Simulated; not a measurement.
## Profile along the Zr–O line in Sr3Zr2O7 (space group I4/mmm)

Sr3Zr2O7 (space group I4/mmm)

```
CELL_PARAMETERS angstrom
     -2.06103     2.06103    10.40515
      2.06103    -2.06103    10.40515
      2.06103     2.06103   -10.40515
ATOMIC_POSITIONS crystal
  Sr 0.50000 0.50000 0.00000
  Sr 0.68609 0.68609 0.00000
  Sr 0.31391 0.31391 0.00000
  Zr 0.89964 0.89964 0.00000
  Zr 0.10036 0.10036 0.00000
  O  0.40164 0.90164 0.50000
  O  0.59836 0.09836 0.50000
  O  0.90164 0.40164 0.50000
  O  0.09836 0.59836 0.50000
  O  0.80015 0.80015 0.00000
  O  0.19985 0.19985 0.00000
  O  0.00000 0.00000 0.00000
```

Fields along a shortest Zr–O line of a (001) plane (2.06 Å), from Zr to O, interpolated on the slice's grid (step about 0.1 Å). Calculation: PBEsol (plane waves to 420 eV, PAW, scalar-relativistic). k mesh 9×9×9. These are valence fields of a PAW run, semicore shells included where kept as valence: close to a nucleus they are smooth pseudo fields. Sr3Zr2O7 is run without spin polarisation. Sr3Zr2O7 was relaxed with its symmetry unable to fall. This structure of Sr3Zr2O7 comes from the Materials Project and wasn't matched to a measured cell, so whether it has been observed is unchecked.

```
distance from Zr (Å)  valence electron density (e/Å³)  electron localisation function  density of the highest valence band (e/Å³)  density of the lowest conduction band (e/Å³)
--------------------  -------------------------------  ------------------------------  ------------------------------------------  --------------------------------------------
0.00                                             2.69                               x                                       0.001                                         0.000
0.10                                             2.96                               x                                       0.001                                         0.000
0.21                                             3.55                               x                                       0.001                                         0.001
0.31                                             4.07                               x                                       0.001                                         0.003
0.41                                             4.15                            0.69                                       0.001                                         0.003
0.52                                             3.71                            0.78                                       0.001                                         0.003
0.62                                             2.94                            0.79                                       0.001                                         0.003
0.72                                             2.09                            0.74                                       0.000                                         0.002
0.82                                             1.40                            0.56                                       0.000                                         0.001
0.93                                             0.95                            0.33                                       0.001                                         0.001
1.03                                             0.74                            0.22                                       0.001                                         0.001
1.13                                             0.74                            0.28                                       0.001                                         0.000
1.24                                             0.91                            0.52                                       0.002                                         0.000
1.34                                             1.29                            0.74                                       0.004                                         0.000
1.44                                             1.95                            0.82                                       0.006                                         0.001
1.54                                             3.04                            0.82                                       0.008                                         0.001
1.65                                             4.45                            0.76                                       0.009                                         0.002
1.75                                             5.86                               x                                       0.008                                         0.002
1.85                                             6.91                               x                                       0.006                                         0.002
1.96                                             7.48                               x                                       0.003                                         0.002
2.06                                             7.64                               x                                       0.002                                         0.002
```

x: too close to a nucleus for the ELF to mean much. Band densities are of whole bands, smooth part only.

Density on the Zr–O line (2.06 Å) at its density minimum, 1.1 Å from Zr: 0.71 e/Å³. ELF at that point: 0.2. Element round which the density of the highest valence band (whole band, smooth part) is largest on this plane: O.
